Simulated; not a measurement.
**Question.** Each is relaxed and computed with plane-wave PAW PBEsol. Which is the only one with a gap?
(A) GaSb, P6_422 (Ga on 3c, Sb on 3d)
(B) Cu3Sb, P6/mmm (Sb on 1a, Cu on 1b, Cu on 2c)
(C) CuI, P6_422 (Cu on 3c, I on 3d)
(D) BP, P6_422 (B on 3c, P on 3d)

**Answer.** C, CuI, P6_422 (Cu on 3c, I on 3d). CuI: gap 0.65 eV (indirect); GaSb: metal; BP: metal; Cu3Sb: metal. Typed or built starts, not in the databases checked: CuI, P6_422 (Cu on 3c, I on 3d); GaSb, P6_422 (Ga on 3c, Sb on 3d); BP, P6_422 (B on 3c, P on 3d); Cu3Sb, P6/mmm (Sb on 1a, Cu on 1b, Cu on 2c). Not the usual ambient phase: CuI, P6_422 (Cu on 3c, I on 3d); GaSb, P6_422 (Ga on 3c, Sb on 3d); BP, P6_422 (B on 3c, P on 3d). Began spin-polarised and lost the moments: CuI, P6_422 (Cu on 3c, I on 3d). Unstable at this level: Cu3Sb, P6/mmm (Sb on 1a, Cu on 1b, Cu on 2c). All cells were relaxed under the symmetry of their starts (and spin orders); stability against distortions was not tested throughout. Rows with no word on spin ran without spin polarisation. Scalar-relativistic: spin–orbit coupling is off unless named, which matters more the heavier the elements.

Potentials: the earlier of the program's two PAW sets. The files were generated under PBE; for other functionals the program regenerates the frozen cores, and for LDA and PBEsol the local potential too.
